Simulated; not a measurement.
## How far is this Ge2Pd from the hull?

Method: DFT PBE, scalar-relativistic, plane waves, PAW. Settings: cutoff 420 eV, Γ-centred meshes spaced at most about 0.3 Å⁻¹, and about 0.25 Å⁻¹ or finer for metals (2π included), Gaussian smearing. No spin polarisation.

The zero of energy is the elements' standard structures at the same level; no fitted shifts are applied.

Temperature and zero-point effects are left out.

The competitors are the elements and 5 reference phases of this chemical system (from databases or known types: Ge8Pd21, GePd, GePd2, GePd3, GePd5), relaxed at the same level; other known phases may be missing.

The candidate was reached from: random cell.

```yaml
crystal:
  lattice:
    - [2.83676, 0.00000, 0.00000]
    - [-1.41838, 2.45670, 0.00000]
    - [0.00000, 0.00000, 7.86929]
  atoms:
    - { symbol: Ge, position: [0.00000, 0.00000, 0.31716] }
    - { symbol: Ge, position: [0.00000, 0.00000, 0.68285] }
    - { symbol: Pd, position: [0.00000, 0.00000, 0.00000] }
```

Problem. Into what would it decompose?

Solution. Its formation energy is 0.094 eV/atom. The lowest competing mixture at this composition is this:

```json
{"phase": "Ge", "space group": "-", "source": "element", "share of atoms": "0.3333", "ΔE_f (eV/atom)": "-0.0032"}
{"phase": "GePd", "space group": "Pnma (No. 62)", "source": "Materials Project", "share of atoms": "0.6667", "ΔE_f (eV/atom)": "-0.456"}
```

The lowest database cell of Ge (-0.0032) lies slightly below the reference, hence the non-zero entry.

The mixture lies at -0.305 eV/atom, and the candidate lies 0.40 eV/atom above it. The candidate matches no cell in the subsets of the Crystallography Open Database and the Materials Project at hand. A phase this far over the hull is unlikely to be made.
